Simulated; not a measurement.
Total density of states per atom from DFT-PBEsol with PAW potentials, in 0.25 eV bins, energy from the Fermi level:

(E (eV), states/eV/atom): (-7.85, 0.43); (-7.60, 0.46); (-7.35, 0.39); (-7.10, 0.38); (-6.85, 0.45); (-6.60, 0.44); (-6.35, 0.38); (-6.10, 0.25); (-5.85, 0.18); (-5.60, 0.15); (-5.35, 0.26); (-5.10, 0.42); (-4.85, 0.43); (-4.60, 0.51); (-4.35, 0.54); (-4.10, 1.15); (-3.85, 0.52); (-3.60, 0.77); (-3.35, 0.23); (-3.10, 0.30); (-2.85, 0.39); (-2.60, 0.46); (-2.35, 0.59); (-2.10, 0.70); (-1.85, 1.29); (-1.60, 0.99); (-1.35, 1.25); (-1.10, 1.31); (-0.85, 1.30); (-0.60, 1.29); (-0.35, 0.38); (-0.10, 0.74); (0.15, 0.92); (0.40, 1.39); (0.65, 1.06); (0.90, 1.29); (1.15, 1.12); (1.40, 0.98); (1.65, 0.80); (1.90, 0.43); (2.15, 0.40); (2.40, 0.29); (2.65, 0.42); (2.90, 0.45); (3.15, 0.47); (3.40, 0.56); (3.65, 0.51); (3.90, 0.42); (4.15, 0.33); (4.40, 0.31); (4.65, 0.31)

### Question
Which compound is it?
(A) Mg3SnO, anti-perovskite
(B) Mn3GeN, anti-perovskite
(C) TaN, Pm-3m (Ta on 3c, N on 3d)
(D) AlN, zinc blende

### Answer
B, Mn3GeN, anti-perovskite. Within 0.5 eV of the Fermi level: Mn 3d 94 %. Projections are on Löwdin-orthogonalised atomic valence shells; empty p or d shells of many metals are not among them.

The start of the workflow was typed in or built on a structure type; neither database checked (COD, Materials Project) lists it. Its standing as an ambient phase is unchecked. The PBEsol relaxation kept the symmetry of its start; its stability against distortions is not shown here. The final state is ferromagnetic, chosen from 4 collinear starts compared on coarse meshes (ties went to the first, and starts can fall back to one state), not a proven ground state. The volume moved by -16 % from the start of the relaxation. No Hubbard U is applied. Scalar-relativistic: spin–orbit coupling is off unless named, which matters more the heavier the elements.

Potentials: the earlier of the program's two PAW sets. The files were generated under PBE; for other functionals the program regenerates the frozen cores, and for LDA and PBEsol the local potential too.
